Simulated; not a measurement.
An input:

Input:
```yaml
crystal:
  lattice:
    - [0.0, 2.3174679526, 2.3174679526]
    - [2.3174679526, 0.0, 2.3174679526]
    - [2.3174679526, 2.3174679526, 0.0]
  atoms:
    - { symbol: Cd, position: [0.0, 0.0, 0.0] }
    - { symbol: O, position: [0.5, 0.5, 0.5] }
kpoints:
  mp_grid: { grid: [15, 15, 15] }
basis: { xc_grid: 2 }
hamiltonian:
  xc: lda
  pseudopotentials: { paw: { folder: ./paw }, kind: paw }
scf:
  occupations: { method: gaussian, width: 0.05 }
relax:
  f_tol: 0.002
  max_steps: 60
  cell: { stress_tol: 0.015 }
output: { eigenvalues: true }
```

### Question
How many symmetry operations and irreducible k-points will the run report?

### Answer
48 operations, 120 of 3375 k-points.

### Question
With a cutoff of 420 eV, how many plane waves at Γ?

### Answer
531.

It took around 4 core-seconds (rough) on shared server cores.

Space group Fm-3m (rock salt). The cell was relaxed with LDA under the symmetry of its start.

Potentials: the earlier of the program's two PAW sets. The files were generated under PBE; for other functionals the program regenerates the frozen cores, and for LDA and PBEsol the local potential too.

The program is a plane-wave DFT code.
